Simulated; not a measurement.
**The W–I–F system**

These are results of an electronic-structure code, DFT PBE, scalar-relativistic, plane waves, PAW, not measurements. All cells share a 420 eV cutoff and Γ-centred k meshes spaced at most about 0.3 Å⁻¹ (about 0.25 or finer for metals, 2π included). Spin is collinear in cells that carry moments; the others ran without spin or lost their moments.

Energies over the elements count from the elements' standard structures at the same level (F₂ as a molecule), with no fitted energy shifts.

These are static total energies at zero pressure. No dispersion correction is applied, so the spacing and binding between layers, chains or molecules are poorly described (WI2 Cmce, WI3 P6_3/mmc, WI6 Fm-3m, WF2 P-3m1, IF3 Pnma and others). Spin–orbit coupling, which can matter for I and W, is left out. Kohn–Sham gaps at this level usually fall short of measured ones. The missing spin–orbit coupling can work the other way here. In W2I Immm, WI R-3m, W2I3 P-3m1, W2F3 P6/mmm an odd number of electrons in the primitive cell allows no gap without spin; a larger cell or a magnetic state could open one. A magnetic state wasn't ruled out in cells without spin, among them W2I Immm, WI R-3m, W2I3 P-3m1, W3F Pm-3n, W3F2 R-3c and others. The reference form of I is held partly by dispersion forces, which this level lacks. The magnetic state reached may not be the lowest.

Database cells and invented structures were relaxed alike (other known phases may be missing); the table has the lowest at each composition. The Crystallography Open Database lists cells of IF5 in space groups or compositions that no row was matched to. With those missing, distances from the hull are lower bounds, and a phase on this hull needn't be on the true one. Materials Project cells can be hypothetical.

| phase | lowest structure | reached from | V (Å³/atom) | ΔE_f (eV/atom) | above hull (eV/atom, at least) | gap on mesh (eV) | sum of site moments (μB/atom) |
| --- | --- | --- | --- | --- | --- | --- | --- |
| W3I | P6_3/mmc (No. 194) | Ni3Sn (D0_19) type (P6_3/mmc) | 21.3 | 1.326 | 1.403 | 0.00 | - |
| W2I | Immm (No. 71) | marcasite type (Pnnm), changed on relaxing | 18.5 | 1.407 | 1.509 | 0.00 | - |
| W3I2 | P-3m1 (No. 164) | A-type sesquioxide type (P-3m1) | 20.1 | 2.033 | 2.156 | 0.00 | - |
| WI | R-3m (No. 166) | CuPt (L1_1) type (R-3m) | 20.1 | 1.523 | 1.676 | 0.00 | - |
| W2I3 | P-3m1 (No. 164) | A-type sesquioxide type (P-3m1) | 26.4 | 1.606 | 1.790 | 0.00 | - |
| WI2 | Cmce (No. 64) | a Materials Project cell | 40.6 | -0.204 | 0.000 | 1.99 | - |
| WI3 | P6_3/mmc (No. 194) | Ni3Sn (D0_19) type (P6_3/mmc) | 47.8 | 0.340 | 0.493 | 0.00 | - |
| WI6 | Fm-3m (No. 225) | ordered vacancies on the cation sites of rhenium trioxide | 55.3 | -0.012 | 0.075 | 0.18 | - |
| W3F | Pm-3n (No. 223) | A15 type (Pm-3n) | 15.1 | 0.777 | 1.571 | 0.00 | - |
| W3F2 | R-3c (No. 167) | anti-corundum type (R-3c) | 14.6 | 0.191 | 1.462 | 0.00 | - |
| WF | Cmcm (No. 63) | random cell with space group Cmcm | 13.2 | -0.774 | 0.815 | 0.00 | - |
| W2F3 | P6/mmm (No. 191) | A-type sesquioxide type (P-3m1), changed on relaxing | 14.4 | -0.917 | 0.990 | 0.00 | - |
| WF2 | P-3m1 (No. 164) | a known structure type | 14.2 | -1.215 | 0.903 | 0.00 | - |
| WF3 | P6_3/mmc (No. 194) | anti-Na3As type (P6_3/mmc) | 11.6 | -1.338 | 1.045 | 0.00 | 0.39 |
| IF3 | Pnma (No. 62) | a Materials Project cell | 19.6 | -1.330 | 0.098 | 2.29 | - |
| WF4 | P-1 (No. 2) | a relaxed cell, shaken at random and relaxed again | 16.8 | -2.342 | 0.200 | 1.35 | - |
| WF5 | P-1 (No. 2) | a cell proposed by chemical analogy | 18.7 | -2.564 | 0.084 | 1.16 | - |
| IF5 | C2/c (No. 15) | a Materials Project cell | 19.3 | -1.587 | 0.000 | 4.79 | - |
| WF6 | Pnma (No. 62) | a Materials Project cell | 19.6 | -2.724 | 0.000 | 5.17 | - |
| IF7 | Aea2 (No. 41) | a cell as deposited in COD | 18.8 | -1.297 | 0.000 | 1.67 | - |
| W2IF | P4/mmm (No. 123) | ordered mixture on the anion sites of caesium chloride | 17.4 | 1.047 | 1.918 | 0.00 | - |

On the hull of the phases computed: WI2, IF5, WF6, IF7. The deepest is WF6 at -2.724 eV/atom.

WI6 in this cell would release 75 meV/atom by parting into 57.1 % I + 42.9 % WI2 (shares of atoms). WF5 in this cell would release 84 meV/atom by parting into 2.8 % W + 97.2 % WF6 (shares of atoms). IF3 in this cell would release 98 meV/atom by parting into 10.0 % I + 90.0 % IF5 (shares of atoms). Some candidate types were left out of the draw beforehand, so a known form may be missing.
